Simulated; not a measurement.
Rb₂S (anti-fluorite), conventional cell a = b = c = 7.6737 Å, α = β = γ = 90.00°. The calculation uses the primitive cell of 3 atoms, to which meshes and values per cell refer.

Grid over V/V₀ and (c/a)/(c/a)₀, subscript 0 meaning the relaxed cell; the conventional c axis lies along z; no internal relaxation.

Level of theory: PBEsol (plane waves to 420 eV, PAW, scalar-relativistic). k mesh 8×8×8 (Γ-centred), Fermi-Dirac smearing 0.05 eV. The energy includes the smearing's −TS. Rb2S was relaxed with its symmetry unable to fall.

Changes of ΔE (meV/atom) from the point V/V₀ = 1.000, (c/a)/(c/a)₀ = 1.000 when one coordinate moves alone (two changes are said to add if the coupling is within 5 % of the smaller one, nearly so within 20 %):

| point | change |
|---|---|
| V/V₀ = 1.000, (c/a)/(c/a)₀ = 0.880 | 25.98 |
| V/V₀ = 1.000, (c/a)/(c/a)₀ = 0.920 | 11.01 |
| V/V₀ = 1.000, (c/a)/(c/a)₀ = 0.960 | 2.65 |
| V/V₀ = 0.920, (c/a)/(c/a)₀ = 1.000 | 15.39 |
| V/V₀ = 0.947, (c/a)/(c/a)₀ = 1.000 | 6.49 |
| V/V₀ = 0.973, (c/a)/(c/a)₀ = 1.000 | 1.54 |
| V/V₀ = 1.027, (c/a)/(c/a)₀ = 1.000 | 1.41 |
| V/V₀ = 1.053, (c/a)/(c/a)₀ = 1.000 | 5.37 |
| V/V₀ = 1.080, (c/a)/(c/a)₀ = 1.000 | 11.53 |
| V/V₀ = 1.000, (c/a)/(c/a)₀ = 1.040 | 2.51 |
| V/V₀ = 1.000, (c/a)/(c/a)₀ = 1.080 | 9.86 |
| V/V₀ = 1.000, (c/a)/(c/a)₀ = 1.120 | 21.87 |

**Question.** Do the two effects add at V/V₀ = 0.920, (c/a)/(c/a)₀ = 1.080? Give the computed change.

**Answer.** The sum of the single changes is 15.39 + (9.86) = 25.25; the calculation gives 24.21, so the coupling contributes -1.04 (under 20 % of the smaller single change, nearly additive).

**Question.** What is the change at V/V₀ = 1.080, (c/a)/(c/a)₀ = 1.120, where both move, and how far is it from the sum?

**Answer.** The sum of the single changes is 11.53 + (21.87) = 33.40; the calculation gives 35.04, so the coupling contributes 1.64 (under 20 % of the smaller single change, nearly additive).

**Question.** Do the two effects add at V/V₀ = 1.053, (c/a)/(c/a)₀ = 1.080? Give the computed change.

**Answer.** The sum of the single changes is 5.37 + (9.86) = 15.23; the calculation gives 15.76, so the coupling contributes 0.53 (under 20 % of the smaller single change, nearly additive).

(A scan under strain: stresses follow from slopes of the energy per volume, elastic moduli from its curvatures.)
